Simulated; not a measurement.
An input:

Input:
```yaml
crystal:
  lattice:
    - [5.5168203535, 0.0, 0.0]
    - [0.0, 5.5168203535, 0.0]
    - [0.0, 0.0, 5.5168203535]
  atoms:
    - { symbol: Cs, position: [0.0, 0.0, 0.0] }
    - { symbol: Pb, position: [0.5, 0.5, 0.5] }
    - { symbol: Cl, position: [0.0, 0.5, 0.5] }
    - { symbol: Cl, position: [0.5, 0.5, 0.0] }
    - { symbol: Cl, position: [0.5, 0.0, 0.5] }
kpoints:
  mp_grid: { grid: [5, 5, 5] }
  band_path:
    path:
      - [[0.0, 0.0, 0.0], [0.0, 0.5, 0.0], [0.5, 0.5, 0.0], [0.0, 0.0, 0.0], [0.5, 0.5, 0.5], [0.0, 0.5, 0.0]]  # Γ-X-M-Γ-R-X
      - [[0.5, 0.5, 0.5], [0.5, 0.5, 0.0]]  # R-M
      - [VBM, CBM]
    npoints: 18
basis: { xc_grid: 2 }
hamiltonian:
  xc: lda
  pseudopotentials: { kind: paw }
scf:
  n_extra_bands: 10
  convergence: { dr2_threshold: 0.0000000001 }
  occupations: { method: fixed }
checkpoint: { write: static.run }
output:
  forces: true
  stress: true
  eigenvalues: true
  cutoff_correction: 700 eV
  dos:
    e_range: [-15.0, 12.0]
    de: 0.05
    nscf_kmesh: { grid: [8, 8, 8] }
    projected: { site_lists: { cell: [Cl, Cs, Pb] } }
```

Q: How many symmetry operations and irreducible k-points will the run report?

A: 48 operations, 10 of 125 k-points.

Q: With a cutoff of 420 eV, how many plane waves at Γ?

A: 3239.

It took very roughly 40 core-seconds on shared server cores.

Space group Pm-3m (cubic perovskite). This is a known high-temperature phase of the composition, computed here at zero pressure and temperature. Symmetry was held in the LDA relaxation. At this level the phase is dynamically unstable (imaginary phonons). Scalar-relativistic: spin–orbit coupling is off unless named, which matters more the heavier the elements.

Potentials: the later of the program's two PAW sets.

The program is a plane-wave DFT code.
